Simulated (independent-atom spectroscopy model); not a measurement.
## X-ray reflectivity of SiO₂ / Hf / SrTiO₃

Calculated: specular X-ray reflectivity by Parratt recursion with Névot-Croce roughness and Henke factors; no beam divergence or background; θ is the grazing angle of incidence, not 2θ. Photon energy 17479.3 eV; layers from the top.

```
 layer  density (g/cm³)  thickness (nm)  roughness of its top (nm)
  SiO₂             1.88            11.4                       0.58
    Hf            13.16            3.22                       0.58
SrTiO₃             5.12       substrate                       0.89
```

| θ (°) | log₁₀ R |
| --- | --- |
| 0.08 | -0.01 |
| 0.11 | -0.03 |
| 0.14 | -0.13 |
| 0.17 | -0.56 |
| 0.2 | -0.68 |
| 0.23 | -0.85 |
| 0.26 | -1.12 |
| 0.29 | -1.42 |
| 0.32 | -1.58 |
| 0.35 | -1.68 |
| 0.38 | -1.85 |
| 0.41 | -2.15 |
| 0.44 | -2.49 |
| 0.47 | -2.72 |
| 0.5 | -2.84 |
| 0.53 | -3.00 |
| 0.56 | -3.29 |
| 0.59 | -3.70 |
| 0.62 | -4.13 |
| 0.65 | -4.25 |
| 0.68 | -4.14 |
| 0.71 | -4.08 |
| 0.74 | -4.15 |
| 0.77 | -4.36 |
| 0.8 | -4.63 |
| 0.83 | -4.72 |
| 0.86 | -4.64 |
| 0.89 | -4.64 |
| 0.92 | -4.79 |
| 0.95 | -5.06 |
| 0.98 | -5.36 |
| 1.01 | -5.45 |
| 1.04 | -5.43 |
| 1.07 | -5.50 |
| 1.1 | -5.69 |
| 1.13 | -6.01 |
| 1.16 | -6.31 |
| 1.19 | -6.37 |
| 1.22 | -6.33 |
| 1.25 | -6.39 |

The reflectivity stays below one half from 0.17° on. Away from its ends the grid shows 3 minima deeper than 0.02 in log₁₀ R, and log₁₀ R is -6.4 at 1.25°.
